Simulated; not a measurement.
A run. Input:

Input:
```yaml
crystal:
  lattice:
    - [1.7131193355, 0.9890699095, 8.4289167944]
    - [-1.7131193355, 0.9890699095, 8.4289167944]
    - [0.0, -1.978139819, 8.4289167944]
  atoms:
    - { symbol: Tm, position: [0.0, 0.0, 0.0] }
    - { symbol: Tm, position: [0.777980813, 0.777980813, 0.777980813] }
    - { symbol: Tm, position: [0.222019187, 0.222019187, 0.222019187] }
kpoints:
  mp_grid: { grid: [14, 14, 14] }
basis: { xc_grid: 2 }
hamiltonian:
  xc: lda
  pseudopotentials: { kind: paw }
magnetization: { spin_polarized: true }
scf:
  occupations: { method: gaussian, width: 0.1 }
relax:
  f_tol: 0.01
  max_steps: 60
  cell: { stress_tol: 0.008 }
output: { eigenvalues: true, populations: true }
```

Output (shortened):

```
basis.fft_grid_basis auto: the FFT boxes are laid along the combinations [[1, 0, -1], [0, 1, -1], [0, 0, 1]] of the cell's own vectors, 3.426, 3.426 and 8.658 …
Tm: projections on atomic orbitals take those of the free atom [Kr 4d10] 4f13 5s2 5p6 5d0 6s2, of charge +0.00 (hamiltonian.pseudopotentials.projection_atoms) …
Pseudopotential: Tm, paw, valence charge 23
Functional definition: SPW92
Crystal: 3 atoms, lattice volume = 85.691 Å³
Basis set: ecut = 420 eV, 1703 PW (Γ), FFT grids on a1−a3, a2−a3, a3, exchange–correlation on 48×48×120 points (8 copies of the dense FFT grid, shifted against one another)
Bands: 44, of which v1, the nominal top of the filled ones, is band 35 counted from 1 (34 counted from 0)
Symmetry: 12 space group operations
Space group: R-3m (ITA 166), of the structure as read, at distance tolerance 4.4e-5 Å
k-points: 288 of 2744
Starting moments: … on 3 of 3 sites
iter 1 solved again at ethr=7.27e-4 eV; its pass at ethr=3.10e-3 eV (dr2=5.02e-1 eV) is discarded
SCF iter   1: F=—  HF=-38046.763392 eV  |F-HF|=—  |Δ(HF+E_count)|=         —  Δρ=2.81e-2 (↑2.81e-2 ↓5.34e-3)  dr2=5.04e-1  dr2_m=1.64e-1  M=3.840 μB ∫|m|=4.124 μB  β_m=0.30  ethr=7.27e-4  ⟨swp⟩=1.6  Hψ=142069  notcnv=0
Mixer restart at iter 1: flushing history
preconditioner: auto → Kerker (q_TF=auto, 2.632 Å⁻¹)
spin=Collinear: Kerker preconditioning applied to the charge; magnetization (m = ρ↑ − ρ↓) channel mixes plain (no charge-response kernel on spin).
SCF iter   2: F=—  HF=-38046.652346 eV  |F-HF|=—  |Δ(HF+E_count)|=   1.11e-1  Δρ=1.62e-2 (↑1.62e-2 ↓6.99e-3)  dr2=1.09e-1  dr2_m=9.76e-2  M=3.770 μB ∫|m|=4.116 μB  β_m=0.47  ethr=7.27e-4  ⟨swp⟩=3.0  Hψ=46763  notcnv=0
SCF iter   3: F=—  HF=-38046.651252 eV  |F-HF|=—  |Δ(HF+E_count)|=   1.09e-3  Δρ=9.49e-3 (↑9.49e-3 ↓2.74e-3)  dr2=7.18e-2  dr2_m=2.07e-2  M=3.650 μB ∫|m|=4.150 μB  β_m=0.49  ethr=1.58e-4  ⟨swp⟩=2.4  Hψ=48620  notcnv=0  defer=1057
SCF iter   4: F=—  HF=-38046.627141 eV  |F-HF|=—  |Δ(HF+E_count)|=   2.41e-2  Δρ=4.94e-3 (↑1.68e-3 ↓4.94e-3)  dr2=1.48e-2  dr2_m=3.45e-3  M=3.506 μB ∫|m|=4.141 μB  β_m=0.75  ethr=1.04e-4  ⟨swp⟩=2.4  Hψ=47270  notcnv=0  defer=1043
SCF iter   5: F=—  HF=-38046.665825 eV  |F-HF|=—  |Δ(HF+E_count)|=   3.87e-2  Δρ=6.06e-3 (↑1.09e-3 ↓6.06e-3)  dr2=2.42e-2  dr2_m=5.83e-3  M=3.391 μB ∫|m|=4.097 μB  β_m=0.61  ethr=2.14e-5  ⟨swp⟩=2.0  Hψ=50109  notcnv=0  defer=1021
SCF iter   6: F=—  HF=-38046.705511 eV  |F-HF|=—  |Δ(HF+E_count)|=   3.97e-2  Δρ=2.26e-3 (↑9.58e-4 ↓2.26e-3)  dr2=4.49e-3  dr2_m=1.07e-3  M=3.255 μB ∫|m|=4.017 μB  β_m=0.68  ethr=2.14e-5  ⟨swp⟩=3.2  Hψ=60123  notcnv=0  defer=1061
SCF iter   7: F=—  HF=-38046.709393 eV  |F-HF|=—  |Δ(HF+E_count)|=   3.88e-3  Δρ=1.40e-3 (↑8.30e-4 ↓1.40e-3)  dr2=3.13e-3  dr2_m=2.10e-4  M=3.212 μB ∫|m|=3.989 μB  β_m=0.53  ethr=6.51e-6  ⟨swp⟩=3.0  Hψ=60502  notcnv=0  defer=1065
SCF iter   8: F=—  HF=-38046.708015 eV  |F-HF|=—  |Δ(HF+E_count)|=   1.38e-3  Δρ=3.89e-4 (↑1.56e-4 ↓3.89e-4)  dr2=9.13e-5  dr2_m=4.19e-5  M=3.229 μB ∫|m|=3.990 μB  β_m=0.77  ethr=4.53e-6  ⟨swp⟩=2.5  Hψ=51602  notcnv=0  defer=1065
SCF iter  20: F=-38046.708954 eV  HF=-38046.708954 eV  |F-HF|=4.92e-8  |Δ(HF+E_count)|=  1.31e-10  Δρ=7.38e-6 (↑8.52e-8 ↓7.38e-6)  dr2=4.76e-8  dr2_m=1.06e-8  M=3.204 μB ∫|m|=3.959 μB  ethr=1.00e-12  ⟨swp⟩=8.7  Hψ=94097  notcnv=0
SCF 1 converged in 20 iterations: F = -38046.708954 eV  dr2 = 4.76e-8
relax step   1: F+E_penalty+E_count = -38046.70895365 eV  Δ(F+E_penalty+E_count) = +0.000e0 eV  max|allowed force component| = 2.421e-3 eV/Å  Δτ_max = 0.0000 Å  P = -0.007 GPa  Ω = 85.691 Å³  (20 SCF iters, dr2 threshold 1.00e-7 eV, accepted)
Crystal: 3 atoms, lattice volume = 85.691 Å³
Starting moments: … on 3 of 3 sites; this step starts from the density that it was given
iter 1 solved again at ethr=1.27e-9 eV; its pass at ethr=3.10e-3 eV (dr2=8.75e-7 eV) is discarded
SCF iter   1: F=—  HF=-38046.708954 eV  |F-HF|=—  |Δ(HF+E_count)|=         —  Δρ=1.13e-7 (↑1.01e-7 ↓1.13e-7)  dr2=2.15e-11  dr2_m=5.36e-13  M=3.204 μB ∫|m|=3.959 μB  β_m=0.65  ethr=1.27e-9  ⟨swp⟩=6.8  Hψ=250955  notcnv=0
preconditioner: auto → Kerker (q_TF=auto, 2.632 Å⁻¹)
spin=Collinear: Kerker preconditioning applied to the charge; magnetization (m = ρ↑ − ρ↓) channel mixes plain (no charge-response kernel on spin).
SCF iter   2: F=—  HF=-38046.708954 eV  |F-HF|=—  |Δ(HF+E_count)|=   4.42e-7  Δρ=1.11e-7 (↑1.11e-7 ↓7.20e-8)  dr2=1.07e-11  dr2_m=1.71e-12  M=3.204 μB ∫|m|=3.959 μB  β_m=0.30  ethr=3.12e-14 (applied; sched 1.00e-12)  ⟨swp⟩=5.0  Hψ=100456  notcnv=0
SCF iter   3: F=—  HF=-38046.708954 eV  |F-HF|=—  |Δ(HF+E_count)|=  1.46e-11  Δρ=6.21e-8 (↑5.50e-8 ↓6.21e-8)  dr2=4.34e-12  dr2_m=1.66e-12  M=3.204 μB ∫|m|=3.959 μB  β_m=0.65  ethr=1.55e-14 (applied; sched 1.00e-12)  ⟨swp⟩=2.9  Hψ=53901  notcnv=0
SCF iter   4: F=—  HF=-38046.708954 eV  |F-HF|=—  |Δ(HF+E_count)|=  1.46e-11  Δρ=4.23e-8 (↑4.23e-8 ↓4.03e-8)  dr2=1.86e-12  dr2_m=6.87e-13  M=3.204 μB ∫|m|=3.959 μB  β_m=0.82  ethr=6.29e-15 (applied; sched 1.00e-12)  ⟨swp⟩=2.2  Hψ=41213  notcnv=0
SCF iter   5: F=—  HF=-38046.708954 eV  |F-HF|=—  |Δ(HF+E_count)|=  7.28e-12  Δρ=1.09e-7 (↑8.11e-8 ↓1.09e-7)  dr2=2.19e-11  dr2_m=2.11e-13  M=3.204 μB ∫|m|=3.959 μB  β_m=0.62  ethr=2.69e-15 (applied; sched 1.00e-12)  ⟨swp⟩=3.0  Hψ=58917  notcnv=0  recentre
SCF iter   6: F=—  HF=-38046.708954 eV  |F-HF|=—  |Δ(HF+E_count)|=  7.28e-12  Δρ=1.90e-8 (↑1.33e-8 ↓1.90e-8)  dr2=2.11e-13  dr2_m=5.04e-14  M=3.204 μB ∫|m|=3.959 μB  β_m=0.81  ethr=3.18e-14 (applied; sched 1.00e-12)  ⟨swp⟩=2.6  Hψ=53690  notcnv=0
SCF iter   7: F=—  HF=-38046.708954 eV  |F-HF|=—  |Δ(HF+E_count)|=    0.00e0  Δρ=1.37e-8 (↑8.55e-9 ↓1.37e-8)  dr2=1.84e-13  dr2_m=2.57e-14  M=3.204 μB ∫|m|=3.959 μB  β_m=0.91  ethr=1.11e-15 (applied; sched 1.00e-12)  ⟨swp⟩=2.6  Hψ=51958  notcnv=0
SCF iter   8: F=—  HF=-38046.708954 eV  |F-HF|=—  |Δ(HF+E_count)|=    0.00e0  Δρ=2.15e-8 (↑5.14e-9 ↓2.15e-8)  dr2=4.24e-13  dr2_m=8.28e-14  M=3.204 μB ∫|m|=3.959 μB  β_m=0.95  ethr=1.11e-15 (applied; sched 1.00e-12)  ⟨swp⟩=2.4  Hψ=41951  notcnv=0
SCF iter  13: F=-38046.708954 eV  HF=-38046.708954 eV  |F-HF|=0.00e0  |Δ(HF+E_count)|=  7.28e-12  Δρ=3.28e-8 (↑2.80e-9 ↓3.28e-8)  dr2=7.41e-13  dr2_m=1.92e-13  M=3.204 μB ∫|m|=3.959 μB  ethr=1.00e-12  ⟨swp⟩=3.4  Hψ=95350  notcnv=0
SCF 2 converged in 13 iterations: F = -38046.708954 eV  dr2 = 7.41e-13
relax step   2: F+E_penalty+E_count = -38046.70895370 eV  Δ(F+E_penalty+E_count) = -4.911e-8 eV  max|allowed force component| = 2.446e-3 eV/Å  Δτ_max = 0.0000 Å  P = -0.007 GPa  Ω = 85.691 Å³  stress off target by 7.75e-3 GPa  SCF on the basis re-selected at …
basis re-selected at this cell: Δ(F+E_penalty+E_count) = -4.911e-8 eV, ΔP =  0.000 GPa vs the last step
the relaxation is at rest under the 12 symmetry operations that the run kept from its start: a minimum is not shown …
the relaxation's final electronic state is not compared with the one that a single-point calculation of its input finds at the relaxed geometry …
SCF converged after 13 iterations
Stability not checked: this state was not tested for a lower state beside it, because too few of the mixer's solves of this state at the end of the SCF gave a …
Magnetization: 3.2035 μB (36.1018 up, 32.8982 down)
Absolute magnetization: 3.9552 μB (∫|ρ↑−ρ↓|, with the PAW one-centre terms)
Spin contamination: 0.2659 ħ² per cell (⟨S²⟩ above its minimum at these occupations)
Per-site moments (μB) at R_I (Å): [(1.1411149779609093, 1.413323451784015), (1.1382574637233431, 1.413323451784015), (1.138257463723344, 1.413323451784015)]
Free energy (F): -38046.708954 eV
Harris-Foulkes:  -38046.708954 eV  (|F-HF|=0.00e0)
Internal energy: -38046.496788 eV  (E = F + TS)
E sigma→0 (E₀):  -38046.602871 eV
Entropy (-TS):   -0.212166 eV (-70.722 meV/atom)
Fermi energy:    12.925869 eV
--- Per-component energies (eV) ---
  E_band       = 140.728076
  E_kinetic    = 1070.376774
  E_local      = -17774.171928  (includes V_loc(G=0)·N_el)
  E_nonlocal   = 4499.503671
  E_hartree    = 7451.527177
  E_xc         = -497.553381
  E_vxc        = -589.647987  (∫ρ·V_xc dr)
  E_paw        = -22006.563618  (= ΣΔE_a)
  E_vpaw       = -1968.386718  (= ΣTr[D̂ρ^β])
  E_aug_tail   = 0.000024  (compensation charges beyond the density's cutoff)
  E_ewald      = -10795.698829
  E_core_change = 6.083322  (= ΣΔE_core)
  E_smearing   = -0.212166  (= −TS)
  E_closure    =  0.000000  (closes the sum)
  Σ components = -38046.708954   (vs F -38046.708954, Δ=0.00e0)
  [band-id]    e_kinetic+e_local+e_nonlocal+2·e_hartree+e_vxc+e_vpaw+e_augmentation_tail = 140.728190   (vs E_band 140.728076, Δ=1.14e-4)
--- Forces (eV/Å), atoms counted from 1 ---
  atom   1  Tm     0.00000000     0.00000000     0.00000000
  atom   2  Tm     0.00000000     0.00000000     0.00244560
  atom   3  Tm     0.00000000     0.00000000    -0.00244560
  max |Σ_I F_I| component: 2.89e-18 eV/Å
--- Stress (GPa, compression-positive) ---
       -0.007754       0.000000       0.000000
        0.000000      -0.007754       0.000000
        0.000000       0.000000      -0.005806
  P = ⅓ Tr σ = -0.0071 GPa (-0.071 kbar)
--- Band table (eV; the first three rows and the last of 576) ---
  k-point 0 ↑: bands = ["-37.1784", "-37.1370", "-37.1370", "-10.6772", "-10.6690", "-10.1582", "-10.1582", "-10.1552", "-10.1552", "-10.0834", "-10.0821", "-10.0821", "7.5766", "10.1102", "10.1103", "11.6791", "11.6971", "11.7049", "11.7632", "11.7866", …
  k-point 1 ↑: bands = ["-37.1759", "-37.1366", "-37.1343", "-10.6833", "-10.6520", "-10.1908", "-10.1763", "-10.1678", "-10.1622", "-10.1156", "-10.0878", "-10.0868", "7.7174", "10.1577", "10.3127", "11.6808", "11.6988", "11.7076", "11.7647", "11.7795", …
  k-point 2 ↑: bands = ["-37.1687", "-37.1332", "-37.1290", "-10.6802", "-10.6300", "-10.2727", "-10.2391", "-10.2056", "-10.1925", "-10.1833", "-10.1010", "-10.1002", "8.1237", "10.4185", "10.7406", "11.6868", "11.7044", "11.7161", "11.7631", "11.7742", …
  k-point 287 ↓: bands = ["-36.7004", "-36.6981", "-36.6558", "-10.5671", "-9.9783", "-9.9726", "-9.8651", "-9.8651", "-9.7885", "-9.7885", "-9.7874", "-9.7874", "8.2915", "8.3031", "10.8479", "12.6506", "12.6757", "12.6951", "12.7388", "12.7388", "12.7497", …
--- Relaxed structure (1 steps of the walk, 1 accepted, 1 SCFs on fresh bases) ---
  F+E_penalty+E_count = -38046.70895370 eV   max|allowed force component| = 2.446e-3 eV/Å   (the final SCF, on the basis selected at the relaxed cell)
  cell:  # Å, volume = 85.6915 Å³
    - [1.7131193354957757, 0.9890699095024389, 8.4289167944]
    - [-1.7131193354957757, 0.9890699095024389, 8.4289167944]
    - [0.0, -1.9781398190048778, 8.4289167944]
  atoms:
    - { symbol: Tm, position: [0.0, 0.0, 0.0] }
    - { symbol: Tm, position: [0.7779808130000001, 0.7779808130000001, 0.7779808130000001] }
    - { symbol: Tm, position: [0.22201918700000006, 0.22201918700000006, 0.22201918700000006] }
--- Löwdin populations: 3 sites ---
  site symbol       q [e]    m [muB]
     0     Tm     22.9900     1.0714
     1     Tm     22.9871     1.0662
     2     Tm     22.9871     1.0662
  spilling = 0.000518 (of n_electrons = 69.000000)
```

Cost: about 9 core-minutes (a rough figure) on shared cores.

The first step of the workflow began from a Materials Project structure, measured or hypothetical; the Crystallography Open Database copy checked does not list it. It is not the phase usual at ambient conditions (space group No. 194). The cell was relaxed with LDA under the symmetry of its start; its stability against distortions is not shown here. The run started spin-polarised, with a moment on each Tm site (left out of the input above), and ended ferromagnetic, the only order run, not a proven ground state. Caveat: open 4f shells can settle in a state that is not the lowest. No Hubbard U is applied. Scalar-relativistic: spin–orbit coupling is off unless named, which matters more the heavier the elements.

Potentials: the later of the program's two PAW sets.

The program is a plane-wave DFT code.
